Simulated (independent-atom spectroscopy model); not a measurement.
# X-ray reflectivity of CuO / W / MoS₂ / NiO / SiO₂

Calculated: specular X-ray reflectivity by Parratt recursion with Névot-Croce roughness and Henke factors; no beam divergence or background; θ is the grazing angle of incidence, not 2θ. Photon energy 8047.8 eV; layers from the top.

```tsv
layer	density (g/cm³)	thickness (nm)	roughness of its top (nm)
CuO	5.37	27.8	0.71
W	16.82	33.1	0.27
MoS₂	4.64	9.84	0.32
NiO	6.51	14.1	0.73
SiO₂	2.2	substrate	0.44
```

```
θ (°)  log₁₀ R
 0.06     0.00
 0.07     0.00
 0.08     0.00
 0.09     0.00
  0.1    -0.01
 0.11    -0.01
 0.12    -0.01
 0.13    -0.01
 0.14    -0.01
 0.15    -0.01
 0.16    -0.01
 0.17    -0.01
 0.18    -0.01
 0.19    -0.01
  0.2    -0.01
 0.21    -0.01
 0.22    -0.02
 0.23    -0.02
 0.24    -0.02
 0.25    -0.02
 0.26    -0.02
 0.27    -0.03
 0.28    -0.03
 0.29    -0.04
  0.3    -0.05
 0.31    -0.06
 0.32    -0.09
 0.33    -0.19
 0.34    -0.56
 0.35    -0.49
 0.36    -0.20
 0.37    -0.14
 0.38    -0.13
 0.39    -0.16
  0.4    -0.22
 0.41    -0.30
 0.42    -0.34
 0.43    -0.31
 0.44    -0.25
 0.45    -0.21
 0.46    -0.20
 0.47    -0.21
 0.48    -0.25
 0.49    -0.32
  0.5    -0.42
 0.51    -0.57
 0.52    -0.71
 0.53    -0.79
 0.54    -0.79
 0.55    -0.78
```

The reflectivity stays below one half from 0.49° on. Away from its ends the grid shows 2 minima deeper than 0.02 in log₁₀ R, and log₁₀ R is -0.8 at 0.55°.
